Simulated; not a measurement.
A scan (energy over volume and axial ratio; atoms clamped) gave these values. Method: PBEsol (plane waves to 420 eV, PAW, scalar-relativistic).

The shear modulus C′ = (C11 − C12)/2 (fit, atoms clamped) is 95 GPa.

Question: Of these crystals, all scanned alike, which one is it?
A. GaN (rock salt)
B. hypothetical Au (diamond)
C. hypothetical Pd (diamond)
D. hypothetical Ni (simple cubic)

Answer: A, GaN (rock salt). The others have, for the shear modulus C′ = (C11 − C12)/2: Ni 186 GPa, Au -6 GPa, Pd -22 GPa

All were relaxed with their symmetry unable to fall. Au was placed on the diamond prototype; in this space group it isn't among the measured cells at hand, so it is a hypothetical phase, unless it forms under other conditions; the measured ambient cells at hand have space group No. 225. Ni was placed on the given prototype; in this space group it isn't among the measured cells at hand, so it is a hypothetical phase, unless it forms under other conditions; the measured ambient cells at hand have space group No. 225. Pd is run without spin polarisation. Pd was placed on the diamond prototype; in this space group it isn't among the measured cells at hand, so it is a hypothetical phase, unless it forms under other conditions; the measured ambient cells at hand have space group No. 225. Relaxed Ni ends ferromagnetic. Spin-orbit coupling is left out. This is one of several known forms of GaN; the measured ambient cells at hand have space group No. 186 or 216. Other magnetic orders were not checked, so this need not be the ground state. (This holds for the magnetic or f-shell members.)

(A scan under strain: stresses follow from slopes of the energy per volume, elastic moduli from its curvatures.)
